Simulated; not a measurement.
The relaxed structure here is a generated cell of Ba: the first start was made by placing the elements on the sites of a structure type, and the end was not matched to a known phase here, so it may be hypothetical. Known forms of Ba include space group No. 229.

A relaxed structure of Ba. The numbers are results of r2SCAN (plane waves to 500 eV, PAW, scalar-relativistic), not measurements.

```xyz
4
Lattice="-6.9960 6.9960 2.0545 6.9960 -6.9960 2.0545 6.9960 6.9960 -2.0545" Properties=species:S:1:pos:R:3 pbc="T T T"
Ba     2.0502     2.0502     0.0000
Ba    -4.9459     4.9459     2.0545
Ba     4.9459    -4.9459     2.0545
Ba     4.9459     4.9459     2.0545
```

Problem. Determine the symmetry and give the standard cell with its independent sites.

Solution. Space group I4/mmm (No. 139); a = 13.9921 Å, b = 13.9921 Å, c = 4.1090 Å, α = 90.00°, β = 90.00°, γ = 90.00°

```json
[
 {"atom": "Ba", "site": "8h", "symmetry": "m.2m", "x": "0.1465", "y": "0.1465", "z": "0.0000"}
]
```

Problem. Give the shortest distances between elements (the closest pairs, up to four, under 3.6 Å).

Solution. No pair is closer than 3.6 Å; the shortest Ba–Ba distance is 4.10 Å.

| Property | Result |
|---|---|
| Volume per atom | 100.56 Å³ |
| Band gap | zero (metallic) |
| Density of states at the Fermi level | about 3.4 states/eV/atom (0.05 eV Fermi–Dirac broadening, 12×12×12 k-mesh) |

The run was made without spin polarisation.

The run could not lose the symmetry of its start, so the end can be a saddle point.
